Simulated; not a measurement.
VAs$_{4}$Si$_{2}$:
```yaml
crystal:
  lattice:
    - [3.64254, 0.00000, 0.00000]
    - [-1.82127, 3.15453, 0.00000]
    - [0.00000, 0.00000, 46.00000]
  atoms:
    - { symbol: As, position: [0.33333, 0.66667, 0.39341] }
    - { symbol: Si, position: [0.66667, 0.33333, 0.41748] }
    - { symbol: As, position: [0.66667, 0.33333, 0.46878] }
    - { symbol: V, position: [0.00000, 0.00000, 0.50000] }
    - { symbol: As, position: [0.66667, 0.33333, 0.53122] }
    - { symbol: Si, position: [0.66667, 0.33333, 0.58252] }
    - { symbol: As, position: [0.33333, 0.66667, 0.60659] }
```
The run is spin-polarised.
The layer is periodic in x and y and isolated along z.

Relaxed with PBE.

All from DFT-PBE with PAW potentials, unless another level is named. Give the magnetic order.

ferromagnetic.

What about the net moment?

0.14 μB per atom.

Space group P-6m2 (MA2Z4 (prismatic core, outer Z over the empty site)-type). The layer was typed in or built on a layer type; whether it exists free-standing was not checked. The cell was relaxed with PBE under the symmetry of its start; its stability against distortions is not shown here. The final state is ferromagnetic, chosen from 2 collinear starts compared on coarse meshes (ties went to the first, and starts can fall back to one state), not a proven ground state.

Potentials: the earlier of the program's two PAW sets.
